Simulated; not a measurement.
Problem. Monolayer Fe2OTe2 (V2Se2O-type, P4/mmm in the vacuum cell, 5 atoms) is relaxed with PBE in a plane-wave PAW code. What in-plane lattice and thickness result?

Solution. a = 3.865 Å; 3.80 Å between the outermost nuclei.

Electronic character: metallic. Work function: 4.62 eV. Magnetic order: ferromagnetic. Net moment: 1.03 μB per atom.

The layer was typed in or built on a layer type; whether it exists free-standing was not checked. Symmetry was held in the PBE relaxation; whether a distortion lowers the energy is not shown. The final state is ferromagnetic, chosen from 3 collinear starts compared on coarse meshes (ties went to the first, and starts can fall back to one state), not a proven ground state. No Hubbard U is applied. The compound may be a true metal, but semilocal functionals without U, or a wrong spin order, can also close a gap. Spin–orbit coupling is left out wherever it is not named.

Potentials: the later of the program's two PAW sets.
